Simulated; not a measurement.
# Calculated with an electronic-structure code: MgCrF6, relaxation

Input:

```yaml
crystal:
  lattice:
    - [4.885825, -0.004677, 0.013356]
    - [-2.446963, 4.239421, -0.018832]
    - [0.014194, -2.836796, 4.273731]
  atoms:
    - { symbol: Cr, position: [0.025963, 0.011738, 0.013965] }
    - { symbol: F, position: [0.253551, 0.899951, 0.760454] }
    - { symbol: F, position: [0.866777, 0.10489, 0.762543] }
    - { symbol: F, position: [0.655723, 0.519837, 0.759521] }
    - { symbol: F, position: [0.760311, 0.100099, 0.252281] }
    - { symbol: F, position: [0.157606, 0.910027, 0.257618] }
    - { symbol: F, position: [0.346885, 0.498675, 0.246624] }
    - { symbol: Mg, position: [0.511701, 0.009468, 0.508517] }
kpoints:
  mp_grid: { grid: [5, 5, 4], shift: [0.5, 0.0, 0.0] }
magnetization:
  spin_polarized: true
scf:
  occupations: { method: methfessel_paxton, width: 0.0296 }
  lower_state_search: "off"
hamiltonian:
  pseudopotentials: { kind: paw }
  xc: pbe
  hubbard:
    projectors: all-electron-ortho-atomic
    sites: [{ species: Cr, l: d, u_eff: 1.3 }]
basis:
  ecutwfc: 420
  fft_grid_basis: typed
relax:
  max_steps: 80
  cell: { p_target: 0.0 }
  f_tol: 0.03
output:
  forces: true
  stress: true
  eigenvalues: true
  populations: true
  elf: true
  write_potential: true
  volumetric_format: npy
  dos:
    e_range: [-12, 8]
    de: 0.05
    projected: { site_lists: { Cr: [Cr], F: [F], Mg: [Mg] } }
  write_density: true
  bader: false
checkpoint:
  read: saved_state
```

Launch command:

```bash
dft run input.yaml --threads 2 --pin off --max-ram 4096MiB --backend cpu --events-out ev --progress --plain --runs-dir out
```

Origin of the cell: a strained cell with displaced atoms, so it need not be a known compound.

The saved state is a converged single point of the same cell, with its larger moments on Cr1 up.

Output (shortened):

```
SCF iter   1: F=—  HF=-10155.863824 eV  Δρ=1.01e-2  dr2=1.18e-2  dr2_m=1.36e-2  M=2.000 μB ∫|m|=2.138 μB
SCF iter   2: F=—  HF=-10155.995540 eV  S|Δr|=    0.00e0  Δρ=7.12e-3  dr2=5.88e-3  dr2_m=6.70e-3  M=2.000 μB ∫|m|=2.137 μB
SCF iter   3: F=—  HF=-10156.192570 eV  S|Δr|=    0.00e0  Δρ=7.02e-4  dr2=1.24e-3  dr2_m=9.00e-6  M=2.000 μB ∫|m|=2.137 μB  defer=1
SCF iter   4: F=—  HF=-10156.192561 eV  S|Δr|=    0.00e0  Δρ=1.62e-4  dr2=3.46e-5  dr2_m=3.18e-6  M=2.000 μB ∫|m|=2.136 μB  defer=1
SCF iter   5: F=—  HF=-10156.192673 eV  S|Δr|=    0.00e0  Δρ=6.83e-5  dr2=1.19e-5  dr2_m=4.84e-7  M=2.000 μB ∫|m|=2.136 μB  defer=1
SCF iter   6: F=—  HF=-10156.192702 eV  S|Δr|=    0.00e0  Δρ=2.53e-5  dr2=2.60e-6  dr2_m=2.42e-8  M=2.000 μB ∫|m|=2.136 μB  defer=1
SCF iter   7: F=—  HF=-10156.192704 eV  S|Δr|=    0.00e0  Δρ=1.88e-5  dr2=7.07e-7  dr2_m=2.77e-8  M=2.000 μB ∫|m|=2.136 μB  defer=1
SCF iter   8: F=-10156.192704 eV  HF=-10156.192704 eV  S|Δr|=    0.00e0  Δρ=7.51e-6  dr2=5.54e-8  dr2_m=1.30e-8  M=2.000 μB ∫|m|=2.136 μB
SCF iter   9: F=-10156.192704 eV  HF=-10156.192704 eV  S|Δr|=    0.00e0  Δρ=4.38e-6  dr2=1.21e-8  dr2_m=3.69e-9  M=2.000 μB ∫|m|=2.136 μB
relax step   1: F+E_penalty+E_count = -10156.192704 eV  Δ(F+E_penalty+E_count) = +0.000e0 eV  max|allowed force component| = 2.392e0 eV/Å  Δτ_max = 0.0000 Å  P = +17.489 GPa  Ω = 88.304 Å³  ( […]
relax step   2: F+E_penalty+E_count = -10156.648607 eV  Δ(F+E_penalty+E_count) = -4.559e-1 eV  max|allowed force component| = 1.486e0 eV/Å  Δτ_max = 0.0373 Å  P = +8.481 GPa  Ω = 93.707 Å³  e […]
relax step   3: F+E_penalty+E_count = -10156.818824 eV  Δ(F+E_penalty+E_count) = -1.702e-1 eV  max|allowed force component| = 5.967e-1 eV/Å  Δτ_max = 0.1471 Å  P = -0.763 GPa  Ω = 100.807 Å³ […]
relax step   4: F+E_penalty+E_count = -10156.923003 eV  Δ(F+E_penalty+E_count) = -1.042e-1 eV  max|allowed force component| = 5.037e-2 eV/Å  Δτ_max = 0.0437 Å  P = +0.212 GPa  Ω = 97.196 Å³ […]
relax step   5: F+E_penalty+E_count = -10156.920524 eV  Δ(F+E_penalty+E_count) = +2.479e-3 eV  max|allowed force component| = 1.189e-2 eV/Å  Δτ_max = 0.0223 Å  P = -0.101 GPa  Ω = 98.233 Å³ […]
relax step   6: F+E_penalty+E_count = -10156.920924 eV  Δ(F+E_penalty+E_count) = -4.002e-4 eV  max|allowed force component| = 5.673e-4 eV/Å  Δτ_max = 0.0009 Å  P = +0.002 GPa  Ω = 98.152 Å³ […]
relax step   7: F+E_penalty+E_count = -10157.017613 eV  Δ(F+E_penalty+E_count) = -9.669e-2 eV  max|allowed force component| = 5.131e-3 eV/Å  Δτ_max = 0.0000 Å  P = +1.843 GPa  Ω = 98.152 Å³  stress off target by 1.97e0 GPa […]
relax step   8: F+E_penalty+E_count = -10157.026533 eV  Δ(F+E_penalty+E_count) = -8.921e-3 eV  max|allowed force component| = 1.158e-2 eV/Å  Δτ_max = 0.0468 Å  P = +0.765 GPa  Ω = 101.039 Å³ […]
relax step   9: F+E_penalty+E_count = -10157.014766 eV  Δ(F+E_penalty+E_count) = +1.177e-2 eV  max|allowed force component| = 1.989e-2 eV/Å  Δτ_max = 0.0551 Å  P = -0.188 GPa  Ω = 104.057 Å³ […]
relax step  10: F+E_penalty+E_count = -10157.013980 eV  Δ(F+E_penalty+E_count) = +7.866e-4 eV  max|allowed force component| = 1.012e-2 eV/Å  Δτ_max = 0.0074 Å  P = -0.068 GPa  Ω = 104.196 Å³ […]
relax step  11: F+E_penalty+E_count = -10157.013996 eV  Δ(F+E_penalty+E_count) = -1.572e-5 eV  max|allowed force component| = 7.623e-4 eV/Å  Δτ_max = 0.0035 Å  P = +0.037 GPa  Ω = 104.196 Å³ […]
relax step  12: F+E_penalty+E_count = -10157.013554 eV  Δ(F+E_penalty+E_count) = +4.413e-4 eV  max|allowed force component| = 6.622e-4 eV/Å  Δτ_max = 0.0007 Å  P = +0.002 GPa  Ω = 104.255 Å³ […]
relax step  13: F+E_penalty+E_count = -10157.056145 eV  Δ(F+E_penalty+E_count) = -4.259e-2 eV  max|allowed force component| = 2.045e-3 eV/Å  Δτ_max = 0.0000 Å  P = +0.256 GPa  Ω = 104.255 Å³  stress off target by 3.82e-1 GPa […]
relax step  14: F+E_penalty+E_count = -10157.053342 eV  Δ(F+E_penalty+E_count) = +2.804e-3 eV  max|allowed force component| = 2.274e-3 eV/Å  Δτ_max = 0.0210 Å  P = +0.040 GPa  Ω = 105.258 Å³ […]
relax step  15: F+E_penalty+E_count = -10157.051303 eV  Δ(F+E_penalty+E_count) = +2.039e-3 eV  max|allowed force component| = 3.028e-3 eV/Å  Δτ_max = 0.0116 Å  P = -0.016 GPa  Ω = 105.715 Å³ […]
relax step  16: F+E_penalty+E_count = -10157.058613 eV  Δ(F+E_penalty+E_count) = -7.310e-3 eV  max|allowed force component| = 2.731e-3 eV/Å  Δτ_max = 0.0000 Å  P = +0.027 GPa  Ω = 105.715 Å³  stress off target by 7.35e-2 GPa […]
relax step  17: F+E_penalty+E_count = -10157.057358 eV  Δ(F+E_penalty+E_count) = +1.255e-3 eV  max|allowed force component| = 3.391e-3 eV/Å  Δτ_max = 0.0078 Å  P = +0.000 GPa  Ω = 106.031 Å³ […]
relax step  18: F+E_penalty+E_count = -10157.058809 eV  Δ(F+E_penalty+E_count) = -1.451e-3 eV  max|allowed force component| = 3.453e-3 eV/Å  Δτ_max = 0.0000 Å  P = +0.009 GPa  Ω = 106.031 Å³  stress off target by 1.66e-2 GPa […]
SCF 18 converged in 7 iterations: F = -10157.058809 eV  dr2 = 7.38e-11
basis re-selected at this cell: Δ(F+E_penalty+E_count) = -1.451e-3 eV, ΔP = +0.008 GPa vs the last step (what re-selecting the basis moved, of the pressure what is left beyond the Pulay corre […]
SCF converged after 7 iterations
Stability not checked: this state was not tested for a lower state beside it, because cold or Methfessel-Paxton smearing, or corrected tetrahedra, fill the levels in a way that the test cannot read (fill_not_monotonic; […]
Magnetization: 2.0000 μB (34.0000 up, 32.0000 down)
Absolute magnetization: 2.1742 μB (∫|ρ↑−ρ↓|, with the PAW one-centre terms)
Spin contamination: 0.0208 ħ² per cell (⟨S²⟩ above its minimum at these occupations)
Per-site moments (μB) at R_I (Å): [(1.617056, 0.760212), (0.006424, 0.760247), (0.006423, 0.760212), (0.006432, 0.760218), (0.006430, 0.760213), (0.006420, 0.760232), (0.006428, 0.760234), (0.000108, 0.830190)]
Free energy (F): -10157.058809 eV
Harris-Foulkes:  -10157.058809 eV  (|F-HF|=1.27e-11)
Internal energy: -10157.058809 eV  (E = F + TS)
E sigma→0 (E₀):  -10157.058809 eV
Fermi energy:    2.101560 eV
--- Per-component energies (eV) ---
  E_band       = -1047.378294
  E_kinetic    = 1649.474681
  E_local      = -8073.656465  (includes V_loc(G=0)·N_el)
  E_nonlocal   = 610.429298
  E_hartree    = 3123.687355
  E_xc         = -644.765463
  E_vxc        = -825.427718  (∫ρ·V_xc dr)
  E_hubbard    = 1.011884  (on-site DFT+U / exact-exchange correction)
  E_vhub       = -0.560822  (the Hubbard potential's part of the band-sum identity)
  E_paw        = -2686.219346  (= ΣΔE_a)
  E_vpaw       = -655.024789  (= ΣTr[D̂ρ^β])
  E_aug_tail   = 0.012874  (compensation charges beyond the density's cutoff)
  E_ewald      = -4137.033626
  E_smearing   = 0.000000  (= −TS)
  Σ components = -10157.058809   (vs F -10157.058809, Δ=0.00e0)
--- Forces (eV/Å), atoms counted from 1 ---
  atom   1  Cr     0.000986     0.000085     0.000044
  atom   2  F     -0.000177     0.000503    -0.003272
  atom   3  F     -0.000857     0.000107    -0.003453
  atom   4  F      0.000097    -0.000749    -0.003349
  atom   5  F     -0.000611    -0.000740     0.003384
  atom   6  F      0.000348    -0.000046     0.003313
  atom   7  F     -0.000380     0.000382     0.003281
  atom   8  Mg     0.000593     0.000459     0.000052
  max |Σ_I F_I| component: 3.09e-7 eV/Å
--- Stress (GPa, compression-positive) ---
        0.016329       0.000291       0.000633
        0.000291       0.016302       0.000444
        0.000629       0.000450      -0.006765
  P = ⅓ Tr σ = 0.0086 GPa (0.086 kbar)
Occupation matrices written to <dir>
--- Relaxed structure (14 steps of the walk, 14 accepted, 4 SCFs on fresh bases) ---
  F+E_penalty+E_count = -10157.058809 eV   max|allowed force component| = 3.453e-3 eV/Å   (the final SCF, on the basis selected at the relaxed cell)
  cell:  # Å, volume = 106.0313 Å³
    - [5.243706, -4.489e-5, -9.715e-5]
    - [-2.621892, 4.541287, 0.000143]
    - [0.000105, -3.027584, 4.452591]
  atoms:
    - { symbol: Cr, position: [0.009805, 0.006836, 0.007690] }
    - { symbol: F, position: [0.246501, 0.922991, 0.767632] }
    - { symbol: F, position: [0.853581, 0.087220, 0.767571] }
    - { symbol: F, position: [0.689323, 0.530092, 0.767603] }
    - { symbol: F, position: [0.773160, 0.090703, 0.247779] }
    - { symbol: F, position: [0.166050, 0.926443, 0.247798] }
    - { symbol: F, position: [0.330313, 0.483583, 0.247762] }
    - { symbol: Mg, position: [0.509784, 0.006817, 0.507689] }
--- Löwdin populations: 8 sites ---
  site symbol       q [e]    m [muB]
     0     Cr     12.2819     1.8142
     1      F      7.5205     0.0161
     2      F      7.5205     0.0161
     3      F      7.5205     0.0161
     4      F      7.5205     0.0161
     5      F      7.5205     0.0160
     6      F      7.5205     0.0161
     7     Mg      8.3232     0.0025
  spilling = 0.004120 (of n_electrons = 66.000000)
```

The starting structure.

Space group P1 (No. 1); the run's cell has a = 4.886 Å, b = 4.895 Å, c = 5.130 Å, α = 118.92°, β = 89.68°, γ = 120.05°. Shortest distances: Cr–F 1.76 Å, F–Mg 1.85 Å, F–F 2.50 Å, Cr–Mg 3.49 Å.

After:

Space group R-3 (No. 148); the run's cell has a = 5.244 Å, b = 5.244 Å, c = 5.384 Å, α = 119.14°, β = 90.00°, γ = 120.00°. Shortest distances: Cr–F 1.84 Å, F–Mg 2.01 Å, F–F 2.60 Å.

| Property | Result |
| --- | --- |
| Free energy lowered by | 108.3 meV/atom |
| Volume change | 20.08 % |
| Final pressure | 0.01 GPa |
| Relaxation steps listed | 18 |
| Gap on the mesh | 0.56 eV |
| Site moments at the end (small spheres, which read low) | Cr1 +1.6 μB |
| Total moment | 2.00 μB |

Caveats: the magnetic state was chosen at the start cell and may not be the lowest after relaxing.

Time: 10 min on 2 threads of Arm Neoverse V1, on a shared host, peak memory 0.69 GiB, from a saved density.
